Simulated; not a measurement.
**A trial form of YAl₃**

Method: DFT PBE, scalar-relativistic, plane waves, PAW. Cutoff 420 eV, Gaussian smearing, Γ-centred meshes. Cell and atoms relax first on a coarse mesh and then on a finer one. In between, the cell is made exact in the group found at 0.06 Å. In metals the finer mesh still leaves noise of several meV/atom or more. The steps can't lower the symmetry of their start. No spin polarisation.

The guess for YAl₃ is a distorted database cell: YAl3 type (Pm-3m) distorted into a subgroup (P4/nmm, No. 129) (largest shift (Å) 0.35).

```cif
data_structure
_symmetry_space_group_name_H-M 'P4/nmm:1'
_symmetry_Int_Tables_number 129
_cell_length_a 6.0666
_cell_length_b 6.0666
_cell_length_c 4.1406
_cell_angle_alpha 90.000
_cell_angle_beta 90.000
_cell_angle_gamma 90.000
_cell_volume 152.39
loop_
_atom_site_label
_atom_site_type_symbol
_atom_site_symmetry_multiplicity
_atom_site_Wyckoff_symbol
_atom_site_fract_x
_atom_site_fract_y
_atom_site_fract_z
_atom_site_occupancy
Y1 Y 2 c 0.00000 0.50000 0.08255 1
Al1 Al 4 e 0.25000 0.75000 0.50000 1
Al2 Al 2 a 0.50000 0.50000 0.00000 1
```

The zero of energy is the elements' standard structures at the same level; no fitted shifts are applied.

Problem. Which structure results?

Solution. The symmetry goes from P4/nmm (No. 129) to Pm-3m (No. 221), and the primitive cell from 8 to 4 atoms. The end has the Cu3Au (L1_2) type. The volume per atom grows by 1.5 %, from 19.0 to 19.3 Å³. The shortest distance goes from 2.75 Å (Y–Al) to 3.01 Å (Y–Al and Al–Al). The energy falls by about 0.20 eV/atom (the start's value is from the coarse mesh). The end is written in a standard setting, so origin, axes and order of atoms can differ from the start's. Conventional cell: a = 4.260 Å. Around Y lie 12 Al at 3.01 Å; Al is surrounded by 4 Y at 3.01 Å and 8 Al at 3.01 Å.

```yaml
crystal:
  lattice:
    - [4.25995, 0.00000, 0.00000]
    - [0.00000, 4.25995, 0.00000]
    - [0.00000, 0.00000, 4.25995]
  atoms:
    - { symbol: Y, position: [0.50000, 0.50000, 0.50000] }
    - { symbol: Al, position: [0.50000, 0.00000, 0.00000] }
    - { symbol: Al, position: [0.00000, 0.00000, 0.50000] }
    - { symbol: Al, position: [0.00000, 0.50000, 0.00000] }
```

Problem. Give its energy and gap.

Solution.

* Formation energy: −0.42 eV/atom
* Gap on the 12×12×12 mesh of the 4-atom cell: 0 eV (a metal)

It lies below the elements, which doesn't yet make it stable against other compounds or structures.

The last run used Gaussian smearing of 0.10 eV. A later test with randomly moved atoms came back to the same energy, though modes that don't fit the test's cell weren't probed.

Wall time of the runs, where recorded: PBE single point (8 atoms), 10 s; PBE cell relaxation (2 runs, 4 to 8 atoms), 45 to 54 s each. They ran on one thread of AMD EPYC (Zen 3). Launch command: `dft run input.yaml --threads 1 --pin off --max-ram 2560MiB --backend cpu --events-out ev --progress --plain --runs-dir out`. Each time covers all that its run computed. The hosts were shared, so the times are rough. The program was a development build.
